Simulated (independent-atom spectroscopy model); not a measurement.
**BiTe: electron backscattering and penetration**

Material: BiTe, density 8.255 g/cm³ (from a cell in the Crystallography Open Database). Monte Carlo simulation with 6000 electron tracks, free-atom Dirac elastic cross sections and the Joy-Luo stopping power; no straggling, secondaries or channelling.

Beam tilt 60° from the normal.

| beam (keV) | backscatter coefficient | mean exit energy / beam energy | depth holding 99 % of tracks (nm) | median deposition depth (nm) | radius holding 90 % of exits (nm) |
| --- | --- | --- | --- | --- | --- |
| 10 | 0.62 | 0.81 | 380 | 94 | 210 |
| 20 | 0.62 | 0.83 | 1100 | 290 | 610 |
| 30 | 0.64 | 0.83 | 2100 | 550 | 1100 |

Run: 1.4 s of CPU time on 1 thread of Intel(R) Xeon(R) Processor @ 2.60GHz (shared host), peak memory 0.87 GiB.
